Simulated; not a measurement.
A plane-wave DFT run (scalar-relativistic PAW potentials unless the input names others): input and command.

```yaml
crystal:
  lattice:
    - [9.598979036, -2.0616004313, 0.0192162706]
    - [9.598979036, 2.0616004313, 0.0192162706]
    - [-1.0937079148, 0.0, 4.4319335267]
  atoms:
    - { symbol: Ca, position: [0.5, 0.5, 0.0] }
    - { symbol: Ca, position: [0.8143120766, 0.8143120766, 0.8139554283] }
    - { symbol: Ca, position: [0.1856879234, 0.1856879234, 0.1860445717] }
    - { symbol: Al, position: [0.0679799222, 0.0679799222, 0.5680927742] }
    - { symbol: Al, position: [0.9320200778, 0.9320200778, 0.4319072258] }
    - { symbol: Ge, position: [0.6462100229, 0.6462100229, 0.646779399] }
    - { symbol: Ge, position: [0.3537899771, 0.3537899771, 0.353220601] }
basis:
  ecutwfc: 420
kpoints:
  mp_grid: { grid: [10, 10, 8] }
hamiltonian:
  xc: pbe
scf:
  occupations: { method: gaussian, width: 0.1 }
  mixing: { algorithm: broyden, beta: 1.5, ndim: 1, preconditioner: none }
  max_iter: 60
output:
  forces: true
  eigenvalues: true
  stress: true
```

```bash
dft run input.yaml --threads 1 --pin off --max-ram 2560MiB --backend cpu --events-out ev --progress --plain --runs-dir out
```

Q: Will this input run?

A: The program refuses it, because of mixing far too strong (scf.mixing: not typed → {"algorithm": "broyden", "beta": 1.5, "ndim": 1, "preconditioner": "none"}). Without that key it is accepted.

Abridged log:
```
Error: invalid value for `scf.mixing.beta`: must be finite and in (0, 1]; got 1.5
```